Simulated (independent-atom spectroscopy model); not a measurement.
## X-ray reflectivity of La₂O₃ / Si

Calculated: specular X-ray reflectivity by Parratt recursion with Névot-Croce roughness and Henke factors; no beam divergence or background; θ is the grazing angle of incidence, not 2θ. Photon energy 8047.8 eV; layers from the top.

| layer | density (g/cm³) | thickness (nm) | roughness of its top (nm) |
| --- | --- | --- | --- |
| La₂O₃ | 6.46 | 41.9 | 0.25 |
| Si | 2.33 | substrate | 0.44 |

```
θ (°)  log₁₀ R
 0.07    -0.03
 0.09    -0.03
 0.11    -0.04
 0.13    -0.05
 0.15    -0.06
 0.17    -0.07
 0.19    -0.09
 0.21    -0.10
 0.23    -0.12
 0.25    -0.14
 0.27    -0.16
 0.29    -0.20
 0.31    -0.27
 0.33    -0.39
 0.35    -0.60
 0.37    -0.77
 0.39    -1.02
 0.41    -1.14
 0.43    -1.19
 0.45    -1.45
 0.47    -1.60
 0.49    -1.51
 0.51    -1.60
 0.53    -1.90
 0.55    -2.00
 0.57    -1.84
 0.59    -1.88
 0.61    -2.16
 0.63    -2.38
 0.65    -2.18
 0.67    -2.10
 0.69    -2.27
 0.71    -2.63
 0.73    -2.61
 0.75    -2.38
 0.77    -2.37
 0.79    -2.62
 0.81    -2.96
 0.83    -2.78
 0.85    -2.58
 0.87    -2.62
 0.89    -2.92
 0.91    -3.21
 0.93    -2.96
 0.95    -2.78
 0.97    -2.84
 0.99    -3.16
 1.01    -3.42
 1.03    -3.14
 1.05    -2.96
```

The reflectivity stays below one half from 0.33° on. Away from its ends the grid shows 7 minima deeper than 0.02 in log₁₀ R, and log₁₀ R is -3.0 at 1.05°.
